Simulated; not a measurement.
# AuCu3-type RaAl₃

Computed with an electronic-structure code (plane waves, PAW, 600 eV cutoff): PBE, scalar-relativistic, no spin polarisation, 3×3×5 k-mesh, Gaussian smearing of 0.05 eV; PAW files: the program's generated set soft_2.

```cif
data_structure
_symmetry_space_group_name_H-M 'P 1'
_symmetry_Int_Tables_number 1
_cell_length_a 9.6621
_cell_length_b 9.6621
_cell_length_c 4.8310
_cell_angle_alpha 90.000
_cell_angle_beta 90.000
_cell_angle_gamma 90.000
_cell_volume 451.00
loop_
_atom_site_label
_atom_site_type_symbol
_atom_site_fract_x
_atom_site_fract_y
_atom_site_fract_z
_atom_site_occupancy
Ra1 Ra 0.00000 0.00000 0.00000 1
Al1 Al 0.00000 0.25000 0.50000 1
Al2 Al 0.25000 0.25000 0.00000 1
Al3 Al 0.25000 0.00000 0.50000 1
Ra2 Ra 0.00000 0.50000 0.00000 1
Al4 Al 0.00000 0.75000 0.50000 1
Al5 Al 0.25000 0.75000 0.00000 1
Al6 Al 0.25000 0.50000 0.50000 1
Ra3 Ra 0.50000 0.00000 0.00000 1
Al7 Al 0.50000 0.25000 0.50000 1
Al8 Al 0.75000 0.25000 0.00000 1
Al9 Al 0.75000 0.00000 0.50000 1
Ra4 Ra 0.50000 0.50000 0.00000 1
Al10 Al 0.50000 0.75000 0.50000 1
Al11 Al 0.75000 0.75000 0.00000 1
Al12 Al 0.75000 0.50000 0.50000 1
```

This is a trial structure made by placing the elements on a prototype's sites, so it needn't be the stable form.

The cell above (space group Pm-3m at a tolerance of 0.05 Å) comes from a relaxation within its symmetry on a finer mesh. All atoms were then moved at random (spread 0.05 Å) and the cell was relaxed without symmetry at fixed volume.

A non-hydrostatic stress of up to 0.4 GPa remains in this cell.

Problem. What does it relax into?

Solution. It doesn't stay. The energy falls by 410.3 meV/atom and the symmetry goes from Pm-3m to Amm2 (No. 38, tolerance 0.05 Å). It stays metallic.

The relaxed cell:

```cif
data_structure
_symmetry_space_group_name_H-M 'P 1'
_symmetry_Int_Tables_number 1
_cell_length_a 10.2522
_cell_length_b 10.2500
_cell_length_c 4.3693
_cell_angle_alpha 89.998
_cell_angle_beta 89.992
_cell_angle_gamma 79.191
_cell_volume 451.00
loop_
_atom_site_label
_atom_site_type_symbol
_atom_site_fract_x
_atom_site_fract_y
_atom_site_fract_z
_atom_site_occupancy
Ra1 Ra 0.96751 0.96533 0.96681 1
Al1 Al 0.02448 0.25196 0.46744 1
Al2 Al 0.23297 0.23063 0.96685 1
Al3 Al 0.25417 0.02225 0.46664 1
Ra2 Ra 0.97540 0.56363 0.96690 1
Al4 Al 0.20214 0.68405 0.46695 1
Al5 Al 0.28443 0.81241 0.96690 1
Al6 Al 0.21510 0.41196 0.46699 1
Ra3 Ra 0.56583 0.97324 0.96665 1
Al7 Al 0.41426 0.21280 0.46661 1
Al8 Al 0.81440 0.28212 0.96662 1
Al9 Al 0.68617 0.19991 0.46659 1
Ra4 Ra 0.48195 0.47952 0.96675 1
Al10 Al 0.43719 0.76694 0.46681 1
Al11 Al 0.69776 0.69558 0.46670 1
Al12 Al 0.76909 0.43492 0.46681 1
```

Conventional cell at that tolerance: a = 4.37 Å, b = 13.07 Å, c = 15.80 Å, α = 90.00°, β = 90.00°, γ = 90.00°.

step (a selection, trial steps included), E − E(end) (meV/atom) and a bar:
```
        1      416.5 ##############################
        3      401.5 #############################
        4      383.4 ############################
        6      330.9 ########################
        8      268.4 ###################
        9      231.9 #################
       11      161.6 ############
       13      108.2 ########
       15       71.0 #####
       16       58.0 ####
       18       21.7 ##
       20        0.9 
       21        0.1 
       23        0.0
```

These numbers lack spin–orbit coupling. The k-mesh is coarse, so small energy differences aren't converged.

Wall times with 16 atoms in the input, where recorded: PBE single point, 41 s; PBE fixed-volume relaxation, 36 min. They ran on 2 threads (processor not recorded). Each time covers all that its run computed. The program was a development build.
